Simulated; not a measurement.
AlBPd$_{3}$:
```
AlBPd3
1.0
    4.12263     0.00000     0.00000
    0.00000     4.12263     0.00000
    0.00000     0.00000     4.12263
Al Pd B
1 3 1
Direct
  0.00000   0.00000   0.00000
  0.00000   0.50000   0.50000
  0.50000   0.00000   0.50000
  0.50000   0.50000   0.00000
  0.50000   0.50000   0.50000
```

Relaxed with r²SCAN. Special points in fractions of this cell's reciprocal vectors: Γ (0.000, 0.000, 0.000); X (0.000, 0.500, 0.000); M (0.500, 0.500, 0.000); R (0.500, 0.500, 0.500).

Task: List the band energies nearest the Fermi level at these points for r²SCAN with spin–orbit coupling (plane waves, PAW).

Result: In eV from the Fermi level; about four levels below and three above (degenerate sets whole), none deeper than 8.9 eV; points with the same levels are listed once.

```json
[
 {"k": "Γ", "below": "-1.39 -1.39 -1.39 -1.39", "above": "3.05 3.05 3.18 3.18 3.18 3.18"},
 {"k": "X", "below": "-2.24 -2.24 -1.46 -1.46", "above": "1.30 1.30 1.37 1.37"},
 {"k": "M", "below": "-0.55 -0.55 -0.41 -0.41", "above": "3.16 3.16 5.62 5.62"},
 {"k": "R", "below": "-1.53 -1.53 -1.53 -1.53", "above": "1.42 1.42 2.06 2.06 2.06 2.06"}
]
```

Space group Pm-3m (cubic perovskite). The start of the workflow was typed in or built on a structure type; neither database checked (COD, Materials Project) lists it. Its standing as an ambient phase is unchecked. The cell was relaxed with r²SCAN under the symmetry of its start; its stability against distortions is not shown here. No spin polarisation was allowed.

Potentials: the earlier of the program's two PAW sets. The files were generated under PBE; for other functionals the program regenerates the frozen cores, and for LDA and PBEsol the local potential too.
